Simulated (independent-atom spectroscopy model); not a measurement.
## GaAgP₂Se₆: microprobe k-ratios

Material: GaAgP₂Se₆, density 4.835 g/cm³ (from a DFT-relaxed cell). Simulated microprobe data: single-scattering Monte Carlo (8000 tracks, Dirac elastic cross sections, Joy-Luo stopping), k-ratios against notional pure-element standards, absorption on the way out, no fluorescence or Coster-Kronig feeding. H to Be give no line.

Beam 15 keV at normal incidence, take-off angle 40°.

```
 line  mass share (%)  k-ratio  k / mass fraction  escaping fraction  mean depth (nm)
Ga Lα             9.8   0.0792               0.81               0.56              380
Ag Lα            15.1    0.129               0.85               0.78              340
 P Kα             8.7   0.0612               0.70               0.55              360
Se Lα            66.4    0.541               0.81               0.62              370
```

Run: 0.67 s of CPU time on 1 thread of Intel(R) Xeon(R) Processor @ 2.60GHz (shared host), peak memory 0.87 GiB. The time includes the standards where they had not yet been cached.
